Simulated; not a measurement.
Given:

SiO2:
```yaml
crystal:
  lattice:
    - [4.94523, 0.00000, 0.00000]
    - [0.00000, 4.94523, 0.00000]
    - [0.00000, 0.00000, 6.87213]
  atoms:
    - { symbol: Si, position: [0.30422, 0.30422, 0.00000] }
    - { symbol: Si, position: [0.19578, 0.80422, 0.25000] }
    - { symbol: Si, position: [0.69578, 0.69578, 0.50000] }
    - { symbol: Si, position: [0.80422, 0.19578, 0.75000] }
    - { symbol: O, position: [0.23737, 0.11301, 0.18318] }
    - { symbol: O, position: [0.38699, 0.73737, 0.43318] }
    - { symbol: O, position: [0.76263, 0.88699, 0.68318] }
    - { symbol: O, position: [0.61301, 0.26263, 0.93318] }
    - { symbol: O, position: [0.73737, 0.38699, 0.56682] }
    - { symbol: O, position: [0.88699, 0.76263, 0.31682] }
    - { symbol: O, position: [0.26263, 0.61301, 0.06682] }
    - { symbol: O, position: [0.11301, 0.23737, 0.81682] }
```

This is the LDA-relaxed structure.

Task: All from the unnamed program at the LDA level (PAW), unless another level is named. Predict the Born charges (a third of the trace).

Result: Si +3.32, O -1.66 e.

Task: And the static dielectric constant ε0 (ions relaxed, cell fixed)?

Result: 4.21 (xx = yy), 3.96 (zz).

Space group P4_12_12. The LDA relaxation kept the symmetry of its start; phonons on a q-mesh show no instability.

Potentials: the later of the program's two PAW sets.
